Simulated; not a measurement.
How the vibrations of TaSnO3 change with volume

Level of theory: DFT PBEsol, scalar-relativistic, plane waves, PAW. Settings: 420 eV plane-wave cutoff, Γ-centred 10×10×10 mesh, Fermi-Dirac smearing of 0.15 eV. No spin polarisation. Phonons by linear response, acoustic sum rule imposed.

Equilibrium structure at this level:
```yaml
crystal:
  lattice:
    - [4.02631, 0.00000, 0.00000]
    - [0.00000, 4.02631, 0.00000]
    - [0.00000, 0.00000, 4.02631]
  atoms:
    - { symbol: Ta, position: [0.50000, 0.50000, 0.50000] }
    - { symbol: Sn, position: [0.00000, 0.00000, 0.00000] }
    - { symbol: O, position: [0.00000, 0.50000, 0.50000] }
    - { symbol: O, position: [0.50000, 0.00000, 0.50000] }
    - { symbol: O, position: [0.50000, 0.50000, 0.00000] }
```

In a metal, frequencies depend on the k mesh and the smearing, soft modes most. Spin polarisation was left out, and a magnetic state may lie lower. Spin–orbit coupling is left out, which can shift energies with elements as heavy as these.


Question: Give the optical frequencies at Γ (cm⁻¹) at the three volumes and the mode Grüneisen parameters.

Answer:
```json
{"0.98 V": "19i", "V": "35i", "1.02 V": "45i", "γ": "–", "degeneracy": "3"}
{"0.98 V": "253", "V": "254", "1.02 V": "253", "γ": "-0.01", "degeneracy": "3"}
{"0.98 V": "266", "V": "266", "1.02 V": "267", "γ": "-0.09", "degeneracy": "3"}
{"0.98 V": "586", "V": "552", "1.02 V": "519", "γ": "3.03", "degeneracy": "3"}
```

i marks imaginary modes: the cell is unstable against these displacements at all three volumes, and γ isn't given for them.

Question: What pressures hold the two strained cells, and what bulk modulus follows?

Answer: 4.34 GPa at 0.98 V and -3.89 GPa at 1.02 V, so B = −dP/d ln V ≈ 206 GPa.

Wall time of the runs, where recorded: PBEsol single point (2 runs, 5 atoms), 2.8 s each; PBEsol cell relaxation (5 atoms), 29 s; PBEsol phonon run (3 runs), 91 s to 4.3 min each. They ran on one thread of Arm Neoverse V1 or Intel Xeon 6975P-C (Granite Rapids). Launch command: `dft run input.yaml --threads 1 --pin off --max-ram 3072MiB --backend cpu --events-out ev --progress --plain --runs-dir out`. Each time covers all that its run computed. The hosts were shared, and the program was a development build.
